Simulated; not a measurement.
CaTiO3:
```yaml
crystal:
  lattice:
    - [2.72919, 1.57570, 4.53469]
    - [-2.72919, 1.57570, 4.53469]
    - [0.00000, -3.15140, 4.53469]
  atoms:
    - { symbol: Ca, position: [0.27888, 0.27888, 0.27888] }
    - { symbol: Ca, position: [0.77888, 0.77888, 0.77888] }
    - { symbol: Ti, position: [0.01789, 0.01789, 0.01789] }
    - { symbol: Ti, position: [0.51789, 0.51789, 0.51789] }
    - { symbol: O, position: [0.74838, 0.18005, 0.32509] }
    - { symbol: O, position: [0.32509, 0.74838, 0.18005] }
    - { symbol: O, position: [0.18005, 0.32509, 0.74838] }
    - { symbol: O, position: [0.82509, 0.68005, 0.24838] }
    - { symbol: O, position: [0.24838, 0.82509, 0.68005] }
    - { symbol: O, position: [0.68005, 0.24838, 0.82509] }
```

Relaxed with PBE. Special points in fractions of this cell's reciprocal vectors: Γ (0.000, 0.000, 0.000); T (0.500, 0.500, 0.500); H2 (0.753, 0.247, 0.500); H0 (0.500, -0.247, 0.247); L (0.500, 0.000, 0.000); S0 (0.374, -0.374, 0.000); S2 (0.626, 0.000, 0.374); F (0.500, 0.000, 0.500).

### Question
List the band energies nearest the valence-band maximum at these points for plane-wave PAW PBE.

### Answer
In eV from the valence-band maximum; about four levels below and three above (degenerate sets whole), none deeper than 8.9 eV; points with the same levels are listed once.

```csv
k,below,above
Γ,-0.48 -0.19 -0.19 -0.18,3.01 3.01 3.22
T,-0.67 -0.67 -0.67 -0.67 -0.52 -0.52,3.84 3.84 3.94 3.94 3.94 3.94
H2,-0.77 -0.77 -0.38 -0.38,3.48 3.48 4.03 4.03
L,-0.52 -0.52 -0.26 -0.26,3.46 3.46 3.93 3.93
S0,-0.94 -0.81 -0.46 -0.11,3.16 3.68 3.94
F,-1.15 -0.62 -0.49 0.00,3.10 3.82 3.96
```

Space group R3c. The start of the workflow was typed in or built on a structure type; neither database checked (COD, Materials Project) lists it. COD files the formula under space group No. 11, 62, 65, 140, 221, so this cell is another polymorph or a model. Its standing as an ambient phase is unchecked. The cell was relaxed with PBE under the symmetry of its start; its stability against distortions is not shown here. The workflow began spin-polarised and lost its moments.

Potentials: the earlier of the program's two PAW sets.
